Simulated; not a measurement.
**Relaxing V2Bi**

Theory: DFT PBEsol, scalar-relativistic, plane waves, PAW. Run with 420 eV cutoff, 12×12×8 k-mesh, Gaussian smearing of 0.10 eV, collinear spin.

What was changed in In2Bi: In → V on all its sites, cell and atoms relaxed.

Spin-orbit coupling is left out, which matters for the bands and energies of heavy elements.

Command:

```bash
dft run input.yaml --threads 1 --pin off --max-ram 2560MiB --backend cpu --events-out ev --progress --plain --runs-dir out
```

Input:

```yaml
crystal:
  lattice:
    - [4.6420342781, 0.0, 0.0]
    - [-2.321017139, 4.0201196101, 0.0]
    - [0.0, 0.0, 5.4430142871]
  atoms:
    - { symbol: V, position: [0.0, 0.0, 0.0], spin: -0.63 }
    - { symbol: V, position: [0.0, 0.0, 0.5], spin: -0.63 }
    - { symbol: V, position: [0.3333333333, 0.6666666667, 0.75], spin: 1.69 }
    - { symbol: V, position: [0.6666666667, 0.3333333333, 0.25], spin: 1.69 }
    - { symbol: Bi, position: [0.3333333333, 0.6666666667, 0.25] }
    - { symbol: Bi, position: [0.6666666667, 0.3333333333, 0.75] }
basis:
  ecutwfc: 420
kpoints:
  mp_grid: { grid: [12, 12, 8] }
hamiltonian:
  xc: pbesol
scf:
  occupations: { method: gaussian, width: 0.1 }
output:
  forces: true
  stress: true
  eigenvalues: true
  populations: true
magnetization:
  spin_polarized: true
relax:
  adjacent_minimum: "off"
  f_tol: 0.01
  max_steps: 60
  cell: { stress_tol: 0.1 }
```

F is the free energy. Steps run on the plane waves of an earlier cell, but the last one, and at times one on the way, on a freshly chosen basis, so a repeated geometry can differ a little in energy.

Steps:

```
step F − F(1) (eV) largest force component (eV/Å) V (Å³/atom) P (GPa)
   1         0.0000                           0.000       16.929     0.09
   2        -0.0001                           0.000       16.950    -0.05
   3        -0.0002                           0.000       16.943     0.00
   4        -0.0002                           0.000       16.943     0.00
```

Relaxed structure:

```yaml
crystal:
  lattice:
    - [4.64036, 0.00000, 0.00000]
    - [-2.32018, 4.01867, 0.00000]
    - [0.00000, 0.00000, 5.45151]
  atoms:
    - { symbol: V, position: [0.00000, 0.00000, 0.00000] }
    - { symbol: V, position: [0.00000, 0.00000, 0.50000] }
    - { symbol: V, position: [0.33333, 0.66667, 0.75000] }
    - { symbol: V, position: [0.66667, 0.33333, 0.25000] }
    - { symbol: Bi, position: [0.33333, 0.66667, 0.25000] }
    - { symbol: Bi, position: [0.66667, 0.33333, 0.75000] }
```

Symmetry: P6_3/mmc, No. 194, hexagonal system. The conventional cell has a = 4.640 Å, b = 4.640 Å, c = 5.452 Å, α = 90.00°, β = 90.00°, γ = 120.00°. V (site symmetry -3m) has 8 V at 2.73 to 3.01 Å and 6 Bi at 3.01 Å as nearest neighbours. V (site symmetry -6m2) is surrounded by 5 Bi at 2.68 to 2.73 Å and 6 V at 3.01 Å. Bi (site symmetry -6m2) has 11 V at 2.68 to 3.01 Å as nearest neighbours.

The run converged. Time: 9 min on 1 thread of Arm Neoverse N1 (shared host), peak memory 0.92 GiB.